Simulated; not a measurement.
MoIr:
```xyz
2
Lattice="2.7357 0.0000 0.0000 0.0000 2.7357 0.0000 0.0000 0.0000 3.8833" Properties=species:S:1:pos:R:3 pbc="T T T"
Ir     0.0000     0.0000     0.0000
Mo     1.3678     1.3678     1.9417
```

Relaxed with PBEsol. Special points in fractions of this cell's reciprocal vectors: Γ (0.000, 0.000, 0.000); X (0.000, 0.500, 0.000); M (0.500, 0.500, 0.000); Z (0.000, 0.000, 0.500); R (0.000, 0.500, 0.500); A (0.500, 0.500, 0.500).

### Question
List the band energies nearest the Fermi level at these points for PBEsol with spin–orbit coupling in a plane-wave PAW code.

### Answer
In eV from the Fermi level; about four levels below and three above (degenerate sets whole), none deeper than 8.9 eV; points with the same levels are listed once.

```
k                    below                above
-  -----------------------  -------------------
Γ  -2.17 -2.17 -0.14 -0.14  0.40 0.40 2.77 2.77
X  -2.08 -2.08 -0.96 -0.96  0.06 0.06 1.42 1.42
M  -6.30 -6.30 -6.12 -6.12  1.62 1.62 1.70 1.70
Z  -1.27 -1.27 -0.70 -0.70  0.20 0.20 0.64 0.64
R  -1.85 -1.85 -0.14 -0.14  0.89 0.89 1.68 1.68
A  -2.85 -2.85 -1.56 -1.56  0.96 0.96 1.77 1.77
```

Space group P4/mmm (L1₀ or tetragonal B2). The start of the workflow was typed in or built on a structure type; neither database checked (COD, Materials Project) lists it. COD files the formula under space group No. 51. Its standing as an ambient phase is unchecked. The PBEsol relaxation kept the symmetry of its start; its stability against distortions is not shown here. No spin polarisation was allowed.

Potentials: the earlier of the program's two PAW sets. The files were generated under PBE; for other functionals the program regenerates the frozen cores, and for LDA and PBEsol the local potential too.
